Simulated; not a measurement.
**Is this Cd2Hg3Te5 stable against decomposition?**

All numbers below come from DFT PBE, scalar-relativistic, plane waves, PAW. Settings: cutoff 420 eV, Γ-centred meshes spaced at most about 0.3 Å⁻¹, and about 0.25 Å⁻¹ or finer for metals (2π included), Gaussian smearing. No spin polarisation.

Formation energies are uncorrected and refer to the elements' standard structures at the same level. The references include crystalline Hg.

All energies are static (0 K, no zero-point motion). These runs have no spin–orbit coupling, which can matter for Hg and Te. The reference form of Te is held partly by dispersion forces, which this level lacks.

The competitors are the elements and 10 reference phases of this chemical system (from databases or known types, among them Cd2Hg, Cd3Hg, CdHg, CdHg2, CdHg3, CdHgTe2, CdTe, CdTe2), relaxed at the same level; other known phases may be missing.

The candidate was reached from: Cd and Hg ordered on rock salt sites.

```cif
data_structure
_symmetry_space_group_name_H-M 'R-3m:H'
_symmetry_Int_Tables_number 166
_cell_length_a 4.3409
_cell_length_b 4.3409
_cell_length_c 53.2068
_cell_angle_alpha 90.000
_cell_angle_beta 90.000
_cell_angle_gamma 120.000
_cell_volume 868.25
loop_
_atom_site_label
_atom_site_type_symbol
_atom_site_symmetry_multiplicity
_atom_site_Wyckoff_symbol
_atom_site_fract_x
_atom_site_fract_y
_atom_site_fract_z
_atom_site_occupancy
Cd1 Cd 6 c 0.66667 0.33333 0.93344 1
Hg1 Hg 3 a 0.00000 0.00000 0.00000 1
Hg2 Hg 6 c 0.33333 0.66667 0.86650 1
Te1 Te 6 c 0.33333 0.66667 0.96588 1
Te2 Te 6 c 0.00000 0.00000 0.90078 1
Te3 Te 3 b 0.66667 0.33333 0.83333 1
```

**Question.** Where does it stand against these competitors?

**Answer.** Not stable. Its formation energy is -0.120 eV/atom. The lowest competing mixture at this composition is this:

```
phase      space group             source  share of atoms  ΔE_f (eV/atom)
 CdTe  F-43m (No. 216)                COD          0.4000          -0.464
 HgTe  F-43m (No. 216)  Materials Project          0.6000          -0.175
```

The mixture lies at -0.291 eV/atom, and the candidate lies 171 meV/atom above it. The candidate matches no cell in the subsets of the Crystallography Open Database and the Materials Project at hand. It is metastable at best. Whether it is a true minimum wasn't tested by phonons.
